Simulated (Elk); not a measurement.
Doping C through the nuclear charge of C

Fractional nuclear charges stand for the mean of neighbouring elements (the virtual-crystal approximation); no such atom exists.

The cell is held:

```
cell (Å)
  0.0000 2.1113 2.1113
  2.1113 0.0000 2.1113
  2.1113 2.1113 0.0000
atom  nuclear charge  fractional position
  1  6.00  0.0000 0.0000 0.0000
  2  6.00  0.2500 0.2500 0.2500
```

The cell is a prototype at a set volume, not relaxed; it needn't be the stable phase.

Computed with Elk 11.2.3 (with local patches); functional PBE, scalar-relativistic. Settings: a Γ-centred 12×12×12 k mesh, Fermi–Dirac smearing of 0.054 eV, R·Kmax = 7.5, lmax = 8, sphere radii C 1.64 bohr, no spin polarisation. Methods: all-electron APW+lo with Dirac cores.

Elk's basis wasn't converged run by run; on seven test crystals its gaps without spin–orbit coupling lay within 0.04 eV of a second all-electron code.

Atom 1 changes charge, and the electrons follow. A fractional atom takes the basis of the next heavier element. The C 1s level counts as depth below the Fermi level (valence top where gapped). N(EF) comes from the interpolated density of states, gaps from the mesh and a band path.

```
   charges  gap (eV)  N(EF), interpolated DOS (states/eV/atom)  sphere electrons − Z, atom 1  interstitial electrons  C 1s (eV)
  5.00 (B)      0.00                                      0.52                        -1.573                   2.930     265.18
5.75 (B–C)      0.00                                      0.19                        -1.517                   2.948     266.09
5.90 (B–C)      0.00                                      0.12                             ?                   2.935     266.47
  6.00 (C)      3.07                                         0                        -1.462                   2.924     267.14
```

Question: What belongs in the row "5.90 (B–C)", column "sphere electrons − Z, atom 1"?

Answer: -1.486.

Time and hardware: 4 timed runs behind this (inputs of 2 atoms) took 19 to 48 s of wall time each, on one thread of Arm Neoverse V1. Launch command: `OMP_NUM_THREADS=1 elk`. The hosts were shared, so the times are rough.
